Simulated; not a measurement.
# The Sc–Ta–F system

Theory: DFT PBE, scalar-relativistic, plane waves, PAW. Settings: cutoff 420 eV, Γ-centred meshes spaced at most about 0.3 Å⁻¹, and about 0.25 Å⁻¹ or finer for metals (2π included), Gaussian smearing. Spin is collinear in cells that carry moments; the others ran without spin or lost their moments.

Formation energies are uncorrected and refer to the elements' standard structures at the same level (F₂ as a molecule).

These are static total energies at zero pressure. No dispersion correction is applied, so the spacing and binding between layers, chains or molecules are poorly described (TaF3 Cm, TaF4 Pbam, ScF5 P6/mmm, TaF5 C2/m). These runs have no spin–orbit coupling, which can matter for Ta. Kohn–Sham gaps at this level usually fall short of measured ones. In Sc2F R3m, Sc2F3 R32, Ta2F3 P-3m1 an odd number of electrons in the primitive cell allows no gap without spin; a larger cell or a magnetic state could open one. A magnetic state wasn't ruled out in cells without spin, among them Sc2F R3m, Sc2F3 R32, Ta2F3 P-3m1. Another magnetic order may lie lower.

Database cells and invented structures were relaxed alike (other known phases may be missing); the table has the lowest at each composition. The Crystallography Open Database lists cells of TaF3 in space groups or compositions that no row was matched to. With those missing, distances from the hull are lower bounds, and a phase on this hull needn't be on the true one. The lowest database cell of Ta (-0.001) lies slightly below the reference, and the hull starts from that value.

```csv
phase,lowest structure,reached from,V (Å³/atom),ΔE_f (eV/atom),"above hull (eV/atom, at least)",gap on mesh (eV),sum of site moments (μB/atom)
Sc4Ta,Im-3m (No. 229),CrGa4 type (Im-3m),27.5,0.742,0.742,0.00,-
Sc3Ta,P6_3/mmc (No. 194),BaCa3 type (P6_3/mmc),22.1,0.132,0.132,0.00,-
Sc2Ta,Cmcm (No. 63),Mg2Ag type (Cmcm),21.6,0.096,0.097,0.00,-
ScTa,Pmma (No. 51),AuCd (B19) type (Pmma),20.5,0.160,0.161,0.00,-
ScTa2,P6/mmm (No. 191),ScB2 type (P6/mmm),19.9,0.170,0.171,0.00,-
ScTa3,Fm-3m (No. 225),BiF3 (D0_3) type (Fm-3m),19.1,0.206,0.207,0.00,-
ScTa6,Pm-3m (No. 221),NdB6 type (Pm-3m),37.3,2.559,2.560,0.00,0.11
Sc7F,Fm-3m (No. 225),SbPt7 type (Fm-3m),23.4,-0.049,0.613,0.00,-
Ta7F,Fm-3m (No. 225),LiPd7 type (Fm-3m),18.0,0.261,0.748,0.00,-
Sc3F,P4/mmm (No. 123),Cu3Pd type (P4/mmm),21.3,-0.391,0.932,0.00,-
Ta3F,P6_3/mmc (No. 194),Ni3Sn (D0_19) type (P6_3/mmc),17.1,0.279,1.251,0.00,-
Sc2F,R3m (No. 160),3R molybdenite type (R3m),17.7,-1.437,0.326,0.00,-
Ta2F,P4_2/nmc (No. 137),anti-ZnCl2 type (P4_2/nmc),15.7,-0.641,0.654,0.00,-
Ta3F2,R-3c (No. 167),anti-corundum type (R-3c),15.3,-0.518,1.035,0.00,-
TaF,P-6m2 (No. 187),tungsten carbide type (P-6m2),14.0,-0.503,1.439,0.00,-
Sc2F3,R32 (No. 155),Ni3S2 type (R32),13.7,-2.642,0.532,0.00,-
Ta2F3,P-3m1 (No. 164),A-type sesquioxide type (P-3m1),14.1,-0.944,1.386,0.00,-
ScF2,Cmmm (No. 65),"a relaxed cell, shaken at random and relaxed again",17.9,-3.358,0.169,0.19,-
ScF3,Pm-3m (No. 221),a measured cell (COD),16.8,-3.968,0.000,6.15,-
TaF3,Cm (No. 8),"a relaxed cell, shaken at random and relaxed again",14.7,-2.556,0.356,0.00,-
TaF4,Pbam (No. 55),VF4 type (Pbam),17.3,-2.911,0.195,0.00,-
ScF5,P6/mmm (No. 191),random cell,17.7,-2.256,0.389,0.00,0.33
TaF5,C2/m (No. 12),a Materials Project cell,19.7,-3.235,0.000,5.75,-
Sc2TaF3,Cmmm (No. 65),Li2BiO3 type (Cmmm),15.5,-1.717,0.929,0.00,-
```

On the hull of the phases computed: ScF3, TaF5. The deepest is ScF3 at -3.968 eV/atom.

Sc2Ta in this cell would release 97 meV/atom by parting into 66.7 % Sc + 33.3 % Ta (shares of atoms). Sc3Ta in this cell would release 132 meV/atom by parting into 75.0 % Sc + 25.0 % Ta (shares of atoms). ScTa in this cell would release 161 meV/atom by parting into 50.0 % Sc + 50.0 % Ta (shares of atoms). Some types were kept out of the candidates beforehand, so the set may lack a known form.
